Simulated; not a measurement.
HoN:
```
CELL_PARAMETERS angstrom
      0.00000     2.42722     2.42722
      2.42722     0.00000     2.42722
      2.42722     2.42722     0.00000
ATOMIC_POSITIONS crystal
  Ho 0.00000 0.00000 0.00000
  N  0.50000 0.50000 0.50000
```
Starting moments (μB, in the order of the atoms Ho N): 4.0 0.0.

Relaxed with r²SCAN.

Map the electron localisation function on the plane through (0.000, 0.000, 0.000) spanned by u = [1, 0, 0] and v = [0, 1, -1] in lattice vectors, from DFT-r²SCAN with PAW potentials.

x is the fraction of u, y of v (the angle between them is 90°; rows are the nearest grid lines); atoms in the plane: Ho at (0.00, 0.00), N at (0.50, 0.50).
```
|:+@@%+      +%@@+:|
|+#@@%=      =%@@#+|
|@@@@*: .::. :*@@@@|
|@@@*- .=**=. -*@@@|
|%%*-..=%@@%=..-*%%|
|+=: .+%@@@@%+. :=+|
|   .=%@@@@@@%=.   |
|  .=%@@%++%@@%=.  |
|  :*@@@+  +@@@*:  |
|  :*@@@+  +@@@*:  |
|  .=%@@%++%@@%=.  |
|   .=%@@@@@@%=.   |
|+=: .+%@@@@%+. :=+|
|%%*-..=%@@%=..-*%%|
|@@@*- .=**=. -*@@@|
|@@@@*: .::. :*@@@@|
|+#@@%=      =%@@#+|
|:+@@%+      +%@@+:|
```
Scale: ten equal steps from 0.059 (start of ' ') to 0.832 (end of '@'), in the order ' .:-=+*#%@'; x runs from 0.000 to 1.00, y from 0.000 (bottom) to 1.00 (top).

The density is the valence pseudo-density with augmentation charge, so density and ELF within about 1 Å of a nucleus are not all-electron values.

Space group Fm-3m (rock salt). The workflow started from an entry of the Crystallography Open Database (COD). Whether it is the stable phase at ambient conditions was not checked. The r²SCAN relaxation kept the symmetry of its start; whether a distortion lowers the energy is not shown. Spin order of the final state: ferromagnetic, the only order run, not a proven ground state. The cell computed holds one magnetic atom, so no antiferromagnetic order was within reach. Caveat: open 4f shells can settle in a state that is not the lowest. Other orbital occupations within this spin state were not tried. No Hubbard U is applied. Scalar-relativistic: spin–orbit coupling is off unless named, which matters more the heavier the elements.

Potentials: the later of the program's two PAW sets.
